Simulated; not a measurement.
In LDA (plane waves, PAW), Ti in the bcc (W type) structure (Im-3m) relaxes to a = 3.165 Å.

Electronic character: metallic (no gap).

An equation-of-state fit gives a bulk modulus of 119 GPa. The relaxed-ion elastic constants in GPa are C11 = 108, C12 = 126, C44 = 32.5.

This is a known high-temperature phase of the composition, computed here at zero pressure and temperature. Symmetry was held in the LDA relaxation. At this level the phase is mechanically unstable. No spin polarisation was allowed. As this level gives no gap, shear constants depend on the k-mesh and smearing (Fermi–Dirac, 0.1 eV here). On the denser mesh and wider smearing of the elastic run this cell carries a stress of 0.4 GPa.

Potentials: the earlier of the program's two PAW sets. The files were generated under PBE; for other functionals the program regenerates the frozen cores, and for LDA and PBEsol the local potential too.
